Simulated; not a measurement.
Input file for the program:

Input:
```yaml
crystal:
  lattice:
    - [2.4530213535, 0.0, 0.0]
    - [-1.2265106768, 2.1243788082, 0.0]
    - [0.0, 0.0, 3.5856618801]
  atoms:
    - { symbol: C, position: [0.3333333333, 0.6666666667, 0.0] }
    - { symbol: C, position: [0.6666666667, 0.3333333333, 0.0] }
kpoints:
  mp_grid: { grid: [19, 19, 11] }
  band_path:
    path:
      - [[0.0, 0.0, 0.0], [0.5, 0.0, 0.0], [0.3333333333, 0.3333333333, 0.0], [0.0, 0.0, 0.0], [0.0, 0.0, 0.5], [0.5, 0.0, 0.5], [0.3333333333, 0.3333333333, 0.5], [0.0, 0.0, 0.5]]  # Γ-M-K-Γ-A-L-H-A
      - [[0.5, 0.0, 0.5], [0.5, 0.0, 0.0]]  # L-M
      - [[0.3333333333, 0.3333333333, 0.5], [0.3333333333, 0.3333333333, 0.0]]  # H-K
    npoints: 12
hamiltonian:
  xc: r2scan
  dispersion: d4
  pseudopotentials: { kind: paw }
scf:
  n_extra_bands: 8
  convergence: { dr2_threshold: 0.0000000001 }
  occupations: { method: gaussian, width: 0.05 }
checkpoint: { write: metal.run }
output:
  forces: true
  stress: true
  eigenvalues: true
  cutoff_correction: 700 eV
  dos:
    e_range: [-15.0, 12.0]
    de: 0.05
    nscf_kmesh: { grid: [29, 29, 17] }
    projected: { site_lists: { cell: [C] } }
```

Output (shortened):

```
Pseudopotential: C, paw, valence charge 4
Functional definition: r2SCAN
Crystal: 2 atoms, lattice volume = 18.685 Å³
Basis set: ecut = 500 eV, 475 PW (Γ), exchange–correlation on 72×72×108 points (64 copies of the dense FFT grid, shifted against one another)
Bands: 12, of which v1, the nominal top of the filled ones, is band 4 counted from 1 (3 counted from 0)
Symmetry: 24 space group operations
Space group: P6/mmm (ITA 191), of the structure as read, at distance tolerance 2.7e-5 Å
k-points: 240 of 3971
SCF iter   1: F=—  HF=-503.427863 eV  |F-HF|=—  |Δ(HF+E_count)|=         —  Δρ=7.19e-3  dr2=2.68e-3  dr2_τ=4.18e-1  ethr=1.77e-3  ⟨swp⟩=5.9  Hψ=17064  notcnv=0  defer=224
preconditioner: auto → none
SCF iter   2: F=—  HF=-503.465954 eV  |F-HF|=—  |Δ(HF+E_count)|=   3.81e-2  Δρ=4.68e-3  dr2=1.17e-3  dr2_τ=5.80e-5  ethr=3.35e-5  ⟨swp⟩=2.0  Hψ=7024  notcnv=0  defer=656
SCF iter   3: F=—  HF=-503.466109 eV  |F-HF|=—  |Δ(HF+E_count)|=   1.55e-4  Δρ=2.17e-3  dr2=3.53e-4  dr2_τ=3.06e-5  ethr=1.46e-5  ⟨swp⟩=2.8  Hψ=3601  notcnv=0  defer=656
SCF iter   4: F=—  HF=-503.466071 eV  |F-HF|=—  |Δ(HF+E_count)|=   3.79e-5  Δρ=8.79e-4  dr2=5.69e-5  dr2_τ=1.72e-6  ethr=4.41e-6  ⟨swp⟩=1.0  Hψ=2224  notcnv=0  defer=656
SCF iter   5: F=—  HF=-503.466065 eV  |F-HF|=—  |Δ(HF+E_count)|=   5.50e-6  Δρ=9.90e-5  dr2=7.49e-7  dr2_τ=2.71e-8  ethr=7.12e-7  ⟨swp⟩=1.8  Hψ=2866  notcnv=0  defer=656
SCF iter   6: F=—  HF=-503.466066 eV  |F-HF|=—  |Δ(HF+E_count)|=   7.46e-7  Δρ=1.52e-5  dr2=1.75e-8  dr2_τ=8.37e-10  ethr=9.37e-9  ⟨swp⟩=2.1  Hψ=3092  notcnv=0  defer=656
SCF iter   7: F=—  HF=-503.466066 eV  |F-HF|=—  |Δ(HF+E_count)|=  2.60e-10  Δρ=1.84e-6  dr2=2.35e-10  dr2_τ=1.69e-11  ethr=2.19e-10  ⟨swp⟩=2.1  Hψ=2979  notcnv=0  defer=656
SCF iter   8: F=-503.466066 eV  HF=-503.466066 eV  |F-HF|=1.14e-13  |Δ(HF+E_count)|=  3.08e-11  Δρ=3.23e-7  dr2=7.44e-12  dr2_τ=6.16e-13  ethr=1.25e-12  ⟨swp⟩=8.3  Hψ=12059  notcnv=0
SCF 1 converged in 8 iterations: F = -503.466066 eV  dr2 = 7.44e-12
NSCF: frozen V_eff on 111 k-points
NSCF: frozen V_eff on 765 k-points
SCF converged after 8 iterations
Free energy (F): -503.466066 eV
Harris-Foulkes:  -503.466066 eV  (|F-HF|=1.14e-13)
Internal energy: -503.466060 eV  (E = F + TS)
E sigma→0 (E₀):  -503.466063 eV
Entropy (-TS):   -0.000007 eV (-0.003 meV/atom)
Estimated correction to a cutoff of 700 eV: -0.004860 eV
Fermi energy:    6.381764 eV
--- Per-component energies (eV) ---
  E_band       = -27.507701
  E_kinetic    = 182.006062
  E_local      = -342.460722  (includes V_loc(G=0)·N_el)
  E_nonlocal   = 53.959016
  E_hartree    = 108.046755
  E_xc         = -94.491710
  E_vxc        = -130.907322  (∫ρ·V_xc dr)
  E_paw        = -201.782585  (= ΣΔE_a)
  E_vpaw       = -13.538006  (= ΣTr[D̂ρ^β])
  E_aug_tail   = 0.000011  (compensation charges beyond the density's cutoff)
  E_vtau       = 7.339776  (kinetic-family band-sum trace: ∫τ·v_τ [+ j·A + Jᵃ·Aᵃ] dr)
  E_ewald      = -208.549666
  E_disp       = -0.143673  (pairwise vdW)
  E_core_change = -0.049547  (= ΣΔE_core)
  E_smearing   = -0.000007  (= −TS)
  E_closure    =  0.000000  (closes the sum)
  Σ components = -503.466066   (vs F -503.466066, Δ=0.00e0)
  [band-id]    e_kinetic+e_local+e_nonlocal+2·e_hartree+e_vxc+e_vpaw+e_augmentation_tail+e_vtau = -27.507675   (vs E_band -27.507701, Δ=2.59e-5)
--- Forces (eV/Å), atoms counted from 1 ---
  atom   1  C      0.00000000     0.00000000     0.00000000
  atom   2  C      0.00000000     0.00000000     0.00000000
  max |Σ_I F_I| component: 7.40e-17 eV/Å
--- Stress (GPa, compression-positive) ---
       -0.004726       0.000000       0.000000
        0.000000      -0.004726       0.000000
        0.000000       0.000000       0.008685
  P = ⅓ Tr σ = -0.0003 GPa (-0.003 kbar)
--- Band table (eV; the first three rows and the last of 240) ---
  k-point 0: bands = ["-14.6212", "-1.0601", "3.1011", "3.1011", "10.1865", "15.1047", "15.1047", "19.0422", "19.5171", "29.8741", "31.0204", "37.3199"]
  k-point 1: bands = ["-14.6079", "-1.1935", "3.1025", "3.1025", "10.5231", "15.1094", "15.1094", "19.0111", "19.5470", "29.8716", "30.3541", "36.9510"]
  k-point 2: bands = ["-14.5718", "-1.5298", "3.1065", "3.1065", "11.4604", "15.1220", "15.1220", "18.9410", "19.6138", "28.4986", "30.0845", "36.2119"]
  k-point 239: bands = ["-7.6092", "-6.7376", "-4.6913", "5.3424", "6.4713", "15.9773", "21.5039", "21.9075", "24.3198", "25.1774", "26.0400", "32.7694"]
```

Cost: about 19 core-seconds (a rough figure) on shared cores.

The first step of the workflow began from a Materials Project structure, measured or hypothetical; the Crystallography Open Database copy checked does not list it. It is not the phase usual at ambient conditions (space group No. 194, 227). The r²SCAN+D4 relaxation kept the symmetry of its start; its stability against distortions is not shown here.

Potentials: the later of the program's two PAW sets.

The program is a plane-wave DFT code.
